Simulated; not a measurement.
In PBE in a plane-wave PAW code, Nd2HgS4 in the spinel structure (Fd-3m) relaxes to a = 11.590 Å. Nd has 6 nearest neighbours from 2.82 Å (octahedral); Hg has 4 nearest neighbours from 2.65 Å (tetrahedral).

Electronic character: no gap, with almost no states at the Fermi level (zero-gap or semimetallic). The magnetic state found is ferromagnetic.

The start of the workflow was typed in or built on a structure type; neither database checked (COD, Materials Project) lists it. Its standing as an ambient phase is unchecked. The PBE relaxation kept the symmetry of its start; whether a distortion lowers the energy is not shown. Magnetic state: ferromagnetic, the only order run, not a proven ground state. The 4f shell is in the valence, and the state reached may lie above the lowest one. No Hubbard U is applied. The compound may be a true metal, but semilocal functionals without U, or a wrong spin order, can also close a gap. Spin–orbit coupling is left out wherever it is not named.

Potentials: the later of the program's two PAW sets.
